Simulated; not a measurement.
**SnAs under strain**

Level of theory: DFT PBEsol, scalar-relativistic, plane waves, PAW. Run with 420 eV cutoff, 14×14×10 k-mesh, Gaussian smearing of 0.10 eV, no spin polarisation.

Reference structure (relaxed):

```
CELL_PARAMETERS angstrom
2.85649 2.85649 0.00000
-2.85649 2.85649 0.00000
0.00000 0.00000 5.71298
ATOMIC_POSITIONS crystal
Sn 0.00000 0.00000 0.00000
Sn 0.50000 0.50000 0.50000
As 0.50000 0.50000 0.00000
As 0.00000 0.00000 0.50000
```

Deformation: uniaxial strain along c, with the lengths of a and b and the atoms relaxed and the angles held, all within the symmetry that the strain leaves. Energies are extrapolated to zero smearing. Stress is positive in compression, on the Cartesian axes of the cell above. On this cell's mesh the reference holds a stress of up to 0.10 GPa.

| strain (%) | ΔE (meV/atom) | a (Å) | b (Å) | c (Å) | σxx (GPa) | σyy (GPa) | σzz (GPa) |
| --- | --- | --- | --- | --- | --- | --- | --- |
| -4.5 | 28.1 | 4.067 | 4.067 | 5.456 | 0.00 | 0.00 | 9.04 |
| -3.0 | 12.0 | 4.056 | 4.056 | 5.542 | -0.01 | -0.01 | 5.67 |
| -1.5 | 2.8 | 4.047 | 4.047 | 5.627 | -0.01 | -0.01 | 2.71 |
| +0.0 | 0.0 | 4.040 | 4.040 | 5.713 | 0.05 | 0.05 | -0.10 |
| +1.5 | ? | ? | ? | 5.799 | ? | ? | ? |
| +3.0 | 10.2 | 4.024 | 4.024 | 5.884 | -0.01 | -0.01 | -3.99 |
| +4.5 | ? | ? | ? | 5.970 | ? | ? | ? |

Question: Fill in the row at +1.5 %.

Answer: ΔE 3.0 meV/atom; a 4.034 Å; b 4.034 Å; σxx 0.00 GPa; σyy 0.00 GPa; σzz -2.42 GPa.

Question: Fill in the row at +4.5 %.

Answer: ΔE 20.1 meV/atom; a 4.013 Å; b 4.013 Å; σxx 0.00 GPa; σyy 0.00 GPa; σzz -5.24 GPa.

Wall-clock times with 4 atoms in the input, where recorded: PBEsol single point, 53 s; PBEsol cell relaxation (6 runs), 2.7 to 3.6 min each. They ran on one thread of Arm Neoverse V1. Launch command: `dft run input.yaml --threads 1 --pin off --max-ram 2560MiB --backend cpu --events-out ev --progress --plain --runs-dir out`. The times give a sense of scale, and aren't a controlled comparison. The hosts were shared, so the times are rough. The program was a development build.
